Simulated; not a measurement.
# NaTl-type CmRu

Level of theory: DFT, PBEsol, scalar-relativistic, collinear spin; plane waves to 420 eV with PAW datasets, 8×8×8 k-mesh, Gaussian smearing of 0.05 eV. The datasets are the program's generated set soft_2.

```cif
data_structure
_symmetry_space_group_name_H-M 'Fd-3m:1'
_symmetry_Int_Tables_number 227
_cell_length_a 6.9001
_cell_length_b 6.9001
_cell_length_c 6.9001
_cell_angle_alpha 90.000
_cell_angle_beta 90.000
_cell_angle_gamma 90.000
_cell_volume 328.53
loop_
_atom_site_label
_atom_site_type_symbol
_atom_site_symmetry_multiplicity
_atom_site_Wyckoff_symbol
_atom_site_fract_x
_atom_site_fract_y
_atom_site_fract_z
_atom_site_occupancy
Cm1 Cm 8 a 0.25000 0.25000 0.25000 1
Ru1 Ru 8 b 0.00000 0.00000 0.50000 1
```

The structure was built from a prototype; whether the compound forms in it isn't claimed.

Magnetic state: ferromagnetic, site spin moments Cm 6.62; Ru -0.73 μB.

The pressure at this geometry is -11.3 GPa.

Task: Which orbitals carry the states at the Fermi level, and how many states are there?

Result: Within 0.1 eV of it: Ru 4d 54 %, Cm 6d 25 %, Cm 5f 14 % (shares among the projected shells; no valence p shell of Ru is among them; no valence p shell of Cm is among them). The density of states at the Fermi level is about 5 states/eV per cell, averaged over 0.3 eV.

Density of states (tetrahedra, averaged over 0.4 eV; states/eV per cell of 4 atoms; energy in eV from the Fermi level; projections on Löwdin-orthogonalised atomic orbitals, summed over sites):

```csv
E,total,Cm 5f up,Cm 5f down,Ru 4d up,Ru 4d down,Cm 6d up
-6.05,0.0,0.0,0.0,0.0,0.0,0.0
-5.65,0.1,0.0,0.0,0.0,0.0,0.0
-5.25,0.2,0.0,0.0,0.0,0.0,0.0
-4.85,0.3,0.0,0.0,0.0,0.0,0.0
-4.45,0.4,0.0,0.0,0.0,0.0,0.0
-4.05,0.6,0.0,0.0,0.0,0.0,0.1
-3.65,2.6,0.2,0.0,0.5,0.2,0.7
-3.25,8.1,2.2,0.0,1.7,1.2,1.2
-2.85,17.3,11.1,0.1,1.5,2.4,0.6
-2.45,16.2,10.1,0.1,0.9,3.5,0.6
-2.05,14.0,7.5,0.1,1.3,3.4,0.7
-1.65,7.2,1.8,0.1,2.8,1.4,0.7
-1.25,5.4,0.7,0.1,1.9,1.7,0.4
-0.85,6.9,0.4,0.3,2.0,2.5,0.7
-0.45,6.8,0.3,0.4,2.0,2.3,0.7
-0.05,5.8,0.2,0.6,1.8,1.6,0.6
0.35,6.8,0.1,1.9,2.0,0.6,0.5
0.75,9.6,0.1,6.0,1.9,0.2,0.7
1.15,8.3,0.1,5.6,0.7,0.4,0.8
1.55,13.9,0.0,11.7,0.2,0.7,0.5
1.95,6.7,0.0,5.4,0.0,0.5,0.1
2.35,2.7,0.0,0.9,0.2,0.1,0.5
2.75,3.3,0.0,0.2,0.7,0.1,1.4
3.15,3.1,0.0,0.0,0.8,0.0,1.5
3.55,3.8,0.0,0.2,0.5,0.3,1.1
3.95,3.7,0.0,0.2,0.2,0.5,0.6
```

Without a U the 5f levels of Cm lie too near the Fermi level, so their share of the states there, and what hangs on it, is overstated. For elements this heavy, spin–orbit coupling would shift levels and gaps; it isn't included here. The run wasn't fully tested for a lower electronic state. Site moments are of spin, integrated over atomic spheres. Only parallel moments were tried, so the real magnetic order may be another.

Run time: the run behind this (4 atoms in its input, 2 SCF iterations) took 35 s on 4 threads (processor not recorded). The program was a development build.
